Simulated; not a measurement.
# Calculated with an electronic-structure code: Li2Pd2C3, settings compared

Input:

```yaml
crystal:
  lattice:
    - [0.0, 2.971792, 0.0]
    - [5.198376, -1.485896, 0.0]
    - [1.865562, 0.0, -4.711144]
  atoms:
    - { symbol: C, position: [0.7501, 0.5002, 0.7278] }
    - { symbol: C, position: [0.2499, 0.4998, 0.2722] }
    - { symbol: C, position: [0.0, 0.0, 0.0] }
    - { symbol: Pd, position: [0.1511, 0.3022, 0.6689] }
    - { symbol: Pd, position: [0.8489, 0.6978, 0.3311] }
    - { symbol: Li, position: [0.3902, 0.7804, 0.8301] }
    - { symbol: Li, position: [0.6098, 0.2196, 0.1699] }
  symmetry: { tolerance: 0.0003 }
kpoints:
  mp_grid: { grid: [6, 6, 4], shift: [0, 0, 0] }
magnetization:
  spin_polarized: false
scf:
  occupations: { method: fermi_dirac }
hamiltonian:
  pseudopotentials: { kind: paw }
  xc: r2scan
basis:
  ecutwfc: 500
output:
  forces: true
  stress: true
  eigenvalues: true
```

Run with:

```bash
dft run input.yaml --threads 1 --pin off --max-ram 2560MiB --backend cpu --events-out ev --progress --plain --runs-dir out
```

Origin of the cell: a known structure type with other elements, at an estimated volume, so it need not be a known compound.

The smearing width isn't typed, so it takes its default of 0.1 eV.

Output of this run (shortened):

```
SCF iter   1: F=—  HF=-15127.215639 eV  Δρ=1.55e-2  dr2=1.13e-1  dr2_τ=3.41e-1
SCF iter   2: F=—  HF=-15127.345262 eV  Δρ=9.16e-3  dr2=4.59e-2  dr2_τ=1.21e-3  defer=4
SCF iter   3: F=—  HF=-15127.340728 eV  Δρ=3.92e-3  dr2=1.26e-2  dr2_τ=1.40e-3  defer=4
SCF iter   4: F=—  HF=-15127.338620 eV  Δρ=1.28e-3  dr2=2.05e-3  dr2_τ=3.14e-5  defer=4
SCF iter   5: F=—  HF=-15127.338518 eV  Δρ=5.77e-4  dr2=5.96e-4  dr2_τ=1.34e-5  defer=4
SCF iter   6: F=—  HF=-15127.338542 eV  Δρ=3.30e-4  dr2=1.63e-4  dr2_τ=1.19e-5  defer=4
SCF iter   7: F=—  HF=-15127.338541 eV  Δρ=1.75e-4  dr2=3.85e-5  dr2_τ=2.71e-6  defer=4
SCF iter   8: F=—  HF=-15127.338550 eV  Δρ=4.70e-5  dr2=2.25e-6  dr2_τ=4.61e-8  defer=4
SCF iter   9: F=—  HF=-15127.338551 eV  Δρ=1.30e-5  dr2=2.19e-7  dr2_τ=8.92e-9  defer=4
SCF iter  10: F=-15127.338551 eV  HF=-15127.338551 eV  Δρ=4.39e-6  dr2=2.51e-8  dr2_τ=1.25e-9
SCF 1 converged in 10 iterations: F = -15127.338551 eV  dr2 = 2.51e-8
SCF converged after 10 iterations
Free energy (F): -15127.338551 eV
Harris-Foulkes:  -15127.338551 eV  (|F-HF|=7.49e-10)
Internal energy: -15127.249353 eV  (E = F + TS)
E sigma→0 (E₀):  -15127.293952 eV
Entropy (-TS):   -0.089198 eV (-12.743 meV/atom)
Fermi energy:    12.664320 eV
--- Per-component energies (eV) ---
  E_band       = -751.676495
  E_kinetic    = 1349.745789
  E_local      = -6455.054013  (includes V_loc(G=0)·N_el)
  E_nonlocal   = 445.127417
  E_hartree    = 2650.512075
  E_xc         = -489.197093
  E_vxc        = -700.949813  (∫ρ·V_xc dr)
  E_paw        = -7884.928922  (= ΣΔE_a)
  E_vpaw       = -739.364958  (= ΣTr[D̂ρ^β])
  E_aug_tail   = 0.000025  (compensation charges beyond the density's cutoff)
  E_vtau       = 47.802704  (kinetic-family band-sum trace: ∫τ·v_τ [+ j·A + Jᵃ·Aᵃ] dr)
  E_ewald      = -4742.476138
  E_core_change = -0.978494  (= ΣΔE_core)
  E_smearing   = -0.089198  (= −TS)
  Σ components = -15127.338551   (vs F -15127.338551, Δ=0.00e0)
--- Forces (eV/Å), atoms counted from 1 ---
  atom   1  C      3.489171    -0.000000    -3.725307
  atom   2  C     -3.489171     0.000000     3.725307
  atom   3  C      0.000000    -0.000000     0.000000
  atom   4  Pd    -2.883736    -0.000000    -2.012687
  atom   5  Pd     2.883736     0.000000     2.012687
  atom   6  Li    -0.614651    -0.000000    -0.270759
  atom   7  Li     0.614651     0.000000     0.270759
  max |Σ_I F_I| component: 0.0 eV/Å
--- Stress (GPa, compression-positive) ---
       36.790326       0.000000      11.439047
        0.000000      40.865590       0.000000
       11.439042       0.000000      56.736886
  P = ⅓ Tr σ = 44.7976 GPa (447.976 kbar)
```

The same input was run again with these changes:

1. `hamiltonian.xc` r2scan → lda; `scf.convergence.dr2_threshold` default → 1.0e-06
2. `scf.mixing.algorithm` default → anderson; `scf.mixing.beta` default → 0.2; `basis.ecutrho_ratio` default → 4
3. `basis.ecutwfc` 500 → "350 eV"; typed moments: none
4. `kpoints.mp_grid.grid` [6, 6, 4] → [1, 1, 1]; `scf.max_iter` default → 60

| run | end | SCF iterations | P (GPa) | max force component (eV/Å) | moment (μB) | ΔE(σ→0) (meV/atom) |
| --- | --- | --- | --- | --- | --- | --- |
| base | converged | 10 | 44.80 | 3.725 | – | 0 |
| 1 | converged | 7 | 35.67 | 3.349 | – | – |
| 2 | converged | 15 | 44.80 | 3.725 | – | 0.00 |
| 3 | converged | 10 | 44.73 | 3.725 | – | 18.63 |
| 4 | converged | 9 | 28.93 | 5.718 | – | -645.42 |

Energies are compared only where functional, datasets, charge and starting cell are the same.

Not properties of the system: run 3 (too coarse or loose: `basis.ecutwfc` = "350 eV"), run 4 (one k-point for a small cell).

Caveats of the base run: the given cell is far from equilibrium, with atoms too close or a volume far off; the k mesh is coarse if the cell is a metal.

Run 1: the SCF threshold is loose for forces.
Run 3: the cutoff lies below the datasets' advice.

Time of the base run: 9.3 s of wall time on 1 CPU thread(s) of a shared host, from the program's own first density.
